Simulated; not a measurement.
GdHSe:
```
CELL_PARAMETERS angstrom
      3.88226     0.00000     0.00000
     -1.94113     3.36213     0.00000
      0.00000     0.00000     3.95382
ATOMIC_POSITIONS crystal
  Gd 0.00000 0.00000 0.00000
  H  0.33333 0.66667 0.00000
  Se 0.66667 0.33333 0.50000
```
The run started spin-polarised and ended ferromagnetic.

Relaxed with r²SCAN.

### Question
Which orbitals make up the states near the band edges in r²SCAN (plane waves, PAW)?

### Answer
Top 1 eV of the valence band: Se 4p 49 %, H 1s 26 %, Gd 5d 21 %. Bottom 1 eV of the conduction band: Gd 4f 92 %, Gd 5d 6 %. Projections are on Löwdin-orthogonalised atomic valence shells; empty p or d shells of many metals are not among them.

### Question
Tabulate the density of states.

### Answer
States/eV per cell of 3 atoms, in 0.25 eV bins, energy from the valence-band maximum.

```tsv
E (eV)	total	Gd 4f	Gd 5d	Se 4p
-7.86	0.00	0.00	0.00	0.00
-7.61	0.00	0.00	0.00	0.00
-7.36	0.00	0.00	0.00	0.00
-7.11	0.00	0.00	0.00	0.00
-6.86	0.00	0.00	0.00	0.00
-6.61	0.00	0.00	0.00	0.00
-6.36	0.01	0.00	0.00	0.00
-6.11	0.05	0.00	0.01	0.02
-5.86	0.12	0.00	0.02	0.04
-5.61	0.19	0.01	0.03	0.06
-5.36	0.37	0.05	0.05	0.11
-5.11	2.07	0.87	0.22	0.42
-4.86	22.28	21.05	0.23	0.57
-4.61	6.90	5.12	0.35	0.72
-4.36	2.34	0.50	0.40	0.73
-4.11	1.16	0.10	0.27	0.45
-3.86	0.47	0.03	0.13	0.20
-3.61	0.51	0.01	0.12	0.34
-3.36	1.47	0.03	0.29	1.03
-3.11	1.78	0.03	0.36	1.16
-2.86	2.37	0.05	0.54	1.28
-2.61	3.06	0.06	0.74	1.79
-2.36	3.91	0.06	0.92	2.41
-2.11	3.00	0.06	0.76	1.79
-1.86	2.38	0.06	0.57	1.49
-1.61	2.94	0.09	0.61	2.00
-1.36	1.88	0.07	0.38	1.20
-1.11	0.50	0.02	0.11	0.27
-0.86	0.14	0.01	0.03	0.07
-0.61	0.05	0.00	0.01	0.02
-0.36	0.02	0.00	0.00	0.01
-0.11	0.00	0.00	0.00	0.00
0.14	0.00	0.00	0.00	0.00
0.39	0.00	0.00	0.00	0.00
0.64	0.00	0.00	0.00	0.00
0.89	0.00	0.00	0.00	0.00
1.14	0.00	0.00	0.00	0.00
1.39	0.00	0.00	0.00	0.00
1.64	0.04	0.02	0.01	0.00
1.89	0.86	0.60	0.19	0.01
2.14	5.55	5.01	0.38	0.02
2.39	20.18	18.85	0.96	0.10
2.64	3.22	2.15	0.81	0.14
2.89	0.83	0.01	0.67	0.06
3.14	1.13	0.03	0.88	0.08
3.39	2.03	0.15	1.49	0.13
3.64	2.18	0.17	1.55	0.16
3.89	2.29	0.10	1.64	0.17
4.14	2.64	0.10	1.89	0.21
4.39	2.84	0.07	2.08	0.24
4.64	2.67	0.06	1.98	0.24
4.89	2.41	0.04	1.77	0.23
5.14	2.41	0.03	1.77	0.25
5.39	2.28	0.03	1.61	0.26
5.64	2.15	0.02	1.54	0.29
5.89	2.10	0.02	1.39	0.30
6.14	1.96	0.01	1.27	0.28
6.39	1.92	0.01	1.21	0.24
```

Space group P-6m2. The first step of the workflow began from a Materials Project structure, measured or hypothetical; the Crystallography Open Database copy checked does not list it. Whether it is the stable phase at ambient conditions was not checked. The r²SCAN relaxation kept the symmetry of its start; whether a distortion lowers the energy is not shown. The state shown is ferromagnetic, and it is not the lowest one found: on coarse meshes at the same geometry, three antiferromagnetic orders in doubled cells came out slightly lower in energy, with wider gaps (2.0 to 2.2 eV, against 1.5 eV for the ferromagnet). Caveat: open 4f shells can settle in a state that is not the lowest. Other orbital occupations within this spin state were not tried. No Hubbard U is applied, and semilocal functionals tend to place empty 4f states too low. Spin–orbit coupling is left out wherever it is not named.

Potentials: the later of the program's two PAW sets.
